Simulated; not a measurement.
## What DFT gives for YTl

```
Y Tl
1.0
     3.76980    0.00000    0.00000
     0.00000    3.76980    0.00000
     0.00000    0.00000    3.76980
Y Tl
1 1
Direct
  0.50000 0.50000 0.50000
  0.00000 0.00000 0.00000
```

Single point with r2SCAN, no spin polarisation. Cutoff 500 eV, PAW datasets, 9×9×9 Γ-centred k mesh, fermi-dirac filling (width 0.1 eV).

Task: What happens at the Fermi level?

Result: It is a metal, with about 1.1 states/eV a cell as the mean within 0.25 eV of the Fermi level, mostly Y d (72 %) and Tl p (19 %).

Task: What do density and ELF say about some of the short contacts?

Result: Y–Tl at 3.26 Å: least valence density 0.13 e/Å³ and ELF 0.11 there. Y–Y at 3.77 Å: least valence density 0.08 e/Å³ and ELF 0.21 there. Tl–Tl at 3.77 Å: least valence density 0.12 e/Å³ and ELF 0.35 there. Both are smooth PAW fields, read partly inside the augmentation spheres.

Task: Give the Bader charges.

Result: Bader charges in e: Y +1.47, Tl -1.47. In the mean Y gives up most and Tl takes most.

Task: What does the stress say?

Result: The pressure is 0.7 GPa (compression positive), so with the atoms held at these fractions the cell would first expand.

Origin: a known structure type with other elements, at an estimated volume, so it need not be a known compound.

Timing: the run behind this (2 atoms in its input) took 14 s on one thread (processor not recorded). The program was a development build.
